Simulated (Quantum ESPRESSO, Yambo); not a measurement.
**MoTe$_{2}$ monolayer at +1.5 % biaxial strain: DFT and GW levels**

```
MoTe2
1.0
    3.54431     0.00000     0.00000
   -1.77215     3.06946     0.00000
    0.00000     0.00000    16.60000
Mo Te
1 2
Direct
  0.00000   0.00000   0.00000
  0.66667   0.33333   0.10736
  0.66667   0.33333   0.89264
```

The PBEsol cell relaxed from Materials Project entry mp-602 was given a biaxial strain of +1.5 % in the plane, and the atoms were relaxed again, with the Coulomb interaction truncated along z.

Starting point: PBE (stringent potentials; pw.x of Quantum ESPRESSO, ONCV potentials, no spin-orbit coupling). G0W0 in Yambo: 6×6×1 Γ-centred k mesh, bands 10 to 138 and a 8 Ry block in the screening, 138 bands in G with the Bruneval-Gonze terminator, plasmon pole fitted at 27.2 eV, slab-truncated Coulomb interaction, stochastic integration of W near q = 0.

- PBE gap along the band path = 1.07 eV
- PBE gap between the mesh's edge points (K → K) = 1.07 eV
- G0W0 gap between the same points = 1.66 eV

| k point | band | E PBE (eV) | E QP (eV) | shift (eV) | Z |
|---|---|---|---|---|---|
| Γ | VB | -0.40 | -0.49 | -0.09 | 0.72 |
| Γ | CB | 3.12 | 3.61 | 0.49 | 0.73 |
| M | VB | -0.33 | -0.60 | -0.27 | 0.74 |
| M | CB | 1.41 | 2.04 | 0.63 | 0.71 |
| K | VB | 0.00 | 0.01 | 0.01 | 0.72 |
| K | CB | 1.07 | 1.67 | 0.59 | 0.72 |

Energies count from the PBE valence-band maximum.

Convergence of the G0W0 settings was not tested.

Without spin-orbit coupling, band edges of such heavy elements can be off by tenths of an eV.
